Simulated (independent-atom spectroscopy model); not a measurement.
**Ion backscattering of RbTbSe₂**

Material: RbTbSe₂, density 5.5 g/cm³ (from a cell in the Crystallography Open Database). Calculated for a thin film: kinematic factor at the mean atomic weight, Rutherford cross section in the laboratory frame with L'Ecuyer screening, area = atoms × cross section. Energy loss, isotope splitting and nuclear resonances are left out, resolution is ideal, and atoms about as light as the ion give no peak.

Input settings:

```yaml
task: "rbs"
elements: ["Rb", "Tb", "Se"]
counts: [1, 1, 2]
density: 5.5   # g/cm^3
ion: "He"
ion_energy: 2.0   # MeV
scattering_angle: 120   # deg
```

Conditions: 2 MeV ⁴He ions, scattering angle 120°.

| energy (keV) | assignment | relative intensity | kinematic factor | cross section (b/sr) |
| --- | --- | --- | --- | --- |
| 1718 | Se | 55.0 | 0.8588 | 2.64 |
| 1738 | Rb | 32.6 | 0.8688 | 3.13 |
| 1854 | Tb | 100.0 | 0.9272 | 9.60 |

**Question.** How do the shares of the listed intensity compare with the atomic fractions?

**Answer.** Tb: 53.3 % of the intensity, 25.0 % of the atoms; Se: 29.3 % of the intensity, 50.0 % of the atoms; Rb: 17.4 % of the intensity, 25.0 % of the atoms. The Rutherford cross section grows roughly as Z².
